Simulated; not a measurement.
Computed energy against volume: KNbO3 (space group Amm2)

KNbO3 (space group Amm2)

```
CELL_PARAMETERS angstrom
      3.96170     0.00000     0.00000
      0.00000     2.84225     2.85152
      0.00000    -2.84225     2.85152
ATOMIC_POSITIONS crystal
  K  0.50000 0.51259 0.51259
  Nb 0.00000 0.00013 0.00013
  O  0.00000 0.53310 0.02878
  O  0.00000 0.02878 0.53310
  O  0.50000 0.03341 0.03341
```

The volume is varied about the relaxed value V₀ at fixed cell shape. The atoms relax within the cell's symmetry.

Computed with PBEsol (plane waves to 420 eV, PAW, scalar-relativistic). k mesh 8×8×8 (Γ-centred), Fermi-Dirac smearing 0.05 eV. E stands for the smeared free energy. Compression counts positive. With the shape held, the modulus is that of even scaling; a crystal free to change shape is softer. KNbO3 is run without spin polarisation. KNbO3 was relaxed with its symmetry unable to fall. ΔE is measured from the relaxed starting cell.

```csv
V (Å³/cell),ΔE (meV/atom),P (GPa)
57.80,75.5,21.5
58.87,50.0,16.8
59.94,30.5,12.5
61.01,16.3,8.7
62.08,6.9,5.4
63.15,1.6,2.5
64.22,0.0,0.0
65.29,1.5,-2.2
66.36,5.7,-4.1
67.43,12.3,-5.8
68.50,21.0,-7.1
69.57,31.3,-8.4
70.64,43.2,-9.4
```

Derived quantities:

- Pressure at the smallest volume: 21.5 GPa
- Energy cost of the largest compression: 75.5 meV/atom
- Energy cost of the largest expansion: 43.2 meV/atom
- Bulk modulus at fixed cell shape B₀ (third-order Birch-Murnaghan fit): 141 GPa
- Pressure derivative B₀′ (fit): 7.3
- Equilibrium volume of the fit: 12.84 Å³/atom
- Pressure for 5 % compression (fit): 8.7 GPa

The 13 points together took about 14 core-minutes (a rough figure).

(Under strain, the slope of the energy per volume gives the stress and its curvature an elastic modulus.)
